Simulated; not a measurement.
MgS (rock salt)

```yaml
crystal:
  lattice:
    - [0.00000, 2.61486, 2.61486]
    - [2.61486, 0.00000, 2.61486]
    - [2.61486, 2.61486, 0.00000]
  atoms:
    - { symbol: Mg, position: [0.50000, 0.50000, 0.50000] }
    - { symbol: S, position: [0.00000, 0.00000, 0.00000] }
```

The slice is a {111} plane (indices of the conventional cell) through the point (0.000, 0.000, 0.000) (fractional), spanned by u = [100] and v = [-1 2 0] in vectors of this cell: u (3.70 Å) and v (6.41 Å, at 90° to u). It covers one period; positions are fractions (u, v).

All values below come from PBE (plane waves to 420 eV, PAW, scalar-relativistic). k mesh 11×11×11. These are valence fields of a PAW run, semicore shells included where kept as valence: close to a nucleus they are smooth pseudo fields. MgS was relaxed with its symmetry unable to fall. The relaxation of MgS began in P3_121 and ended in this group.

**Question.** Predict the map of the electrostatic potential energy of an electron, from the cell's mean on the slice.

**Answer.** 
| v \ u | 0.00 | 0.12 | 0.25 | 0.38 | 0.50 | 0.62 | 0.75 | 0.88 |
|---|---|---|---|---|---|---|---|---|
| 0.96 | x | x | x | 6.6 | 7.1 | 6.6 | x | x |
| 0.86 | x | 1.3 | 6.0 | 6.6 | 6.2 | 6.6 | 6.0 | 1.4 |
| 0.75 | 6.6 | 6.9 | 7.2 | 6.9 | 6.6 | 6.9 | 7.2 | 6.9 |
| 0.64 | 6.2 | 6.6 | 6.0 | 1.3 | x | 1.4 | 6.0 | 6.6 |
| 0.54 | 7.1 | 6.6 | x | x | x | x | x | 6.6 |
| 0.43 | 6.8 | 6.7 | 1.5 | x | x | x | 1.5 | 6.6 |
| 0.32 | 6.2 | 6.6 | 6.8 | 5.4 | 4.1 | 5.4 | 6.8 | 6.6 |
| 0.21 | 6.3 | 6.7 | 7.1 | 6.7 | 6.4 | 6.7 | 7.1 | 6.7 |
| 0.11 | x | x | 4.2 | 6.6 | 6.5 | 6.6 | 4.2 | x |
| 0.00 | x | x | x | 6.6 | 7.2 | 6.6 | x | x |

Values: electrostatic potential energy of an electron, from the cell's mean, in eV. Points within 1 Å of a nucleus are blanked (x), as the pseudised field means little there. The zero, the cell's mean, hangs on the PAW cores.
